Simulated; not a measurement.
**Elastic constants of NbCd₃ at 25 GPa (stress–strain coefficients): input and output**

Method: DFT PBEsol, scalar-relativistic, plane waves, PAW.

Launched with:
```bash
dft run input.yaml --threads 1 --pin off --max-ram 3072MiB --backend cpu --events-out ev --progress --plain --runs-dir out
```

Input (bare energies are in eV):
```yaml
crystal:
  lattice:
    - [4.0211808528, 0.0, 0.0]
    - [0.0, 4.0211808528, 0.0]
    - [0.0, 0.0, 4.0211808528]
  atoms:
    - { symbol: Nb, position: [0.0, 0.0, 0.0] }
    - { symbol: Cd, position: [0.0, 0.5, 0.5] }
    - { symbol: Cd, position: [0.5, 0.0, 0.5] }
    - { symbol: Cd, position: [0.5, 0.5, 0.0] }
basis:
  ecutwfc: 420
kpoints:
  mp_grid: { grid: [10, 10, 10] }
hamiltonian:
  xc: pbesol
scf:
  occupations: { method: fermi_dirac, width: 0.15 }
output:
  forces: true
  stress: true
  eigenvalues: true
elastic:
  mode: relaxed_ion
  amplitude: 0.005
  stencil: two_point
```

From the output:
```
--- Elastic constants: 2 strain directions × 2 members + reference (group order 48) ---
  dense FFT box of the reference and of every strained cell: 30×30×30
  strains applied: 11, 23; error gains: componentwise 1.00 (the most a stress slope's error grows in a printed constant), spectral 1.73 (1 for all six strains in a standard setting)
  C = ∂σ_k/∂η_j (tension-positive GPa; Voigt order 11 22 33 23 13 12):
       299.874    186.273    186.273     -0.000     -0.000     -0.000
       186.273    299.874    186.273     -0.000     -0.000     -0.000
       186.273    186.273    299.874     -0.000     -0.000     -0.000
        -0.000      0.000      0.000    124.646      0.000      0.000
         0.000      0.000     -0.000      0.000    124.646      0.000
        -0.000     -0.000      0.000      0.000      0.000    124.646
  reference stress σ⁰ (GPa):    -25.004    -25.004    -25.004     -0.000     -0.000     -0.000
  C* (energy form; C + prestress term) asymmetry max|C*_kj − C*_jk| = 1.421e-13 GPa — a small one proves nothing (zero by symmetry where the batch's group is 432, −43m or m−3m); a large one is finite-difference/SCF noise where every solve ...
  moduli (Voigt/Reuss/Hill, GPa): K = 224.14/224.14/224.14   G = 97.51/84.35/90.93   E = 240.29   ν = 0.321
  mechanically stable: yes (min eigenvalue of sym C = 113.60 GPa)
  strain η (Voigt 11):  stress-route row diagonal C_11 = 299.87 GPa, energy-path curvature d²(F+E_count+ΔE)/dδ²/Ω₀ = 299.87 GPa
         δ    σ_11 (GPa) F (eV) n_scf n_hpsi n_pw
    -5.000e-3     -26.5198      -29046.5346371      11  117156   1312   relax 0 steps, max|allowed force component| 6.23e-28 eV/Å
     5.000e-3     -23.5211      -29046.6361387       8   83282   1328   relax 0 steps, max|allowed force component| 7.69e-28 eV/Å
  strain η (Voigt 23):  stress-route row diagonal C_44 = 124.65 GPa, energy-path curvature d²(F+E_count+ΔE)/dδ²/Ω₀ = 137.16 GPa
         δ    σ_23 (GPa) F (eV) n_scf n_hpsi n_pw
    -5.000e-3      -0.6232      -29046.5862145       9  145311   1328   relax 0 steps, max|allowed force component| 1.81e-29 eV/Å
     5.000e-3       0.6232      -29046.5862145       7  121123   1328   relax 0 steps, max|allowed force component| 7.57e-29 eV/Å
```

The run took 29 s on 1 thread of AMD EPYC 9R45 96-Core Processor (Zen 5), with other jobs on the host, peak memory 0.72 GiB.

In a metal, frequencies and elastic constants depend on the k mesh and the smearing, soft modes and shear constants most. Other phases may be more stable at this pressure.